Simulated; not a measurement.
A plane-wave DFT run (scalar-relativistic PAW potentials unless the input names others): input and command.

```yaml
crystal:
  lattice:
    - [6.651448361, 0.0, 0.0]
    - [-3.3257241805, 5.7603232526, 0.0]
    - [0.0, 0.0, 6.9551723695]
  atoms:
    - { symbol: K, position: [0.0, 0.0, 0.5] }
    - { symbol: K, position: [0.3333333333, 0.6666666667, 0.0] }
    - { symbol: K, position: [0.6666666667, 0.3333333333, 0.0] }
    - { symbol: Cd, position: [0.0, 0.0, 0.0] }
basis:
  ecutwfc: 420
kpoints:
  mp_grid: { grid: [12, 12, 8] }
hamiltonian:
  xc: pbe
scf:
  occupations: { method: gaussian, width: 0.1 }
  mixing: { algorithm: anderson, beta: 1.5, ndim: 1, preconditioner: none }
  max_iter: 50
output:
  forces: true
  eigenvalues: true
  stress: true
relax:
  adjacent_minimum: "off"
  f_tol: 0.01
  max_steps: 80
  cell: { stress_tol: 0.05 }
```

```bash
dft run input.yaml --threads 1 --pin off --max-ram 2560MiB --backend cpu --events-out ev --progress --plain --runs-dir out
```

**Question.** What is wrong with this input?

**Answer.** The program refuses it, because of mixing far too strong (scf.mixing: not typed → {"algorithm": "anderson", "beta": 1.5, "ndim": 1, "preconditioner": "none"}). Without that key it is accepted.

Abridged log:
```
Error: invalid value for `scf.mixing.beta`: must be finite and in (0, 1]; got 1.5
```